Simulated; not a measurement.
MgInGaO4:
```
CELL_PARAMETERS angstrom
      1.67200     0.96533     8.43274
     -1.67200     0.96533     8.43274
      0.00000    -1.93066     8.43274
ATOMIC_POSITIONS crystal
  In 0.99797 0.99797 0.99797
  Ga 0.21237 0.21237 0.21237
  Mg 0.78447 0.78447 0.78447
  O  0.13509 0.13509 0.13509
  O  0.87603 0.87603 0.87603
  O  0.28858 0.28858 0.28858
  O  0.70548 0.70548 0.70548
```

Tensor components refer to the Cartesian frame of this cell.

Question: Give the proper piezoelectric stress tensor with relaxed ions from the unnamed program at the PBEsol level (PAW).

Answer: In C/m², rows x, y, z, Voigt columns; mesh uncertainty up to 0.00.
```
 0.00   0.00   0.00   0.00   0.19  -0.22
-0.22   0.22   0.00   0.19   0.00   0.00
 0.24   0.24  -0.83   0.00   0.00   0.00
```

The elastic tensor of the same run (GPa):

```json
[
 {"": "1", "1": "242", "2": "133", "3": "111", "4": "-10.2", "5": "0.0", "6": "0.0"},
 {"": "2", "1": "133", "2": "242", "3": "111", "4": "10.2", "5": "0.0", "6": "0.0"},
 {"": "3", "1": "111", "2": "111", "3": "238", "4": "0.0", "5": "0.0", "6": "0.0"},
 {"": "4", "1": "-10.2", "2": "10.2", "3": "0.0", "4": "67.2", "5": "0.0", "6": "0.0"},
 {"": "5", "1": "0.0", "2": "0.0", "3": "0.0", "4": "0.0", "5": "67.2", "6": "-10.2"},
 {"": "6", "1": "0.0", "2": "0.0", "3": "0.0", "4": "0.0", "5": "-10.2", "6": "54.3"}
]
```

Question: Convert to strain constants d = e·S.

Answer: In pC/N:
```
 0.0   0.0   0.0   0.0   2.2  -3.7
-1.8   1.8   0.0   2.2   0.0   0.0
 2.3   2.3  -5.6   0.0   0.0   0.0
```

Space group R3m. The cell is a constructed one: a structure type filled with these elements; neither database checked (COD, Materials Project) lists it. Whether it is the stable phase at ambient conditions was not checked. Symmetry was held in the PBEsol relaxation; of distortions, only those at the zone centre were tested.

Potentials: the earlier of the program's two PAW sets. The files were generated under PBE; for other functionals the program regenerates the frozen cores, and for LDA and PBEsol the local potential too.
